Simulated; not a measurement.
NaMgF3:
```yaml
crystal:
  lattice:
    - [3.90726, 0.00000, 0.00000]
    - [0.00000, 3.90726, 0.00000]
    - [0.00000, 0.00000, 3.90726]
  atoms:
    - { symbol: Na, position: [0.00000, 0.00000, 0.00000] }
    - { symbol: Mg, position: [0.50000, 0.50000, 0.50000] }
    - { symbol: F, position: [0.50000, 0.50000, 0.00000] }
    - { symbol: F, position: [0.00000, 0.50000, 0.50000] }
    - { symbol: F, position: [0.50000, 0.00000, 0.50000] }
```

Relaxed with HSE06. Special points in fractions of this cell's reciprocal vectors: Γ (0.000, 0.000, 0.000); X (0.000, 0.500, 0.000); M (0.500, 0.500, 0.000); R (0.500, 0.500, 0.500).

List the band energies nearest the valence-band maximum at these points for HSE06 (plane waves, PAW).

In eV from the valence-band maximum; about four levels below and three above (degenerate sets whole), none deeper than 8.9 eV; points with the same levels are listed once.

| k | below | above |
|---|---|---|
| Γ | -0.71 -0.71 -0.71 -0.45 -0.45 -0.45 | 8.27 15.85 15.85 |
| X | -1.12 -1.12 -0.92 -0.55 -0.55 | 11.31 11.80 17.45 17.45 |
| M | -1.20 -1.11 -1.11 -0.01 | 12.98 13.63 13.63 |
| R | -1.19 -1.19 0.00 0.00 0.00 | 12.69 15.48 15.48 15.48 |

Space group Pm-3m (cubic perovskite). The workflow started from a Materials Project entry (that database holds measured and hypothetical structures alike); the Crystallography Open Database copy checked does not list it. COD files the formula under space group No. 62, so this cell is another polymorph or a model. Whether it is the stable phase at ambient conditions was not checked. The HSE06 relaxation kept the symmetry of its start; its stability against distortions is not shown here. The hybrid was solved on a coarse mesh, the path and, where they were found, the r²SCAN edge points; its band edges are the extreme levels among these.

Potentials: the later of the program's two PAW sets.
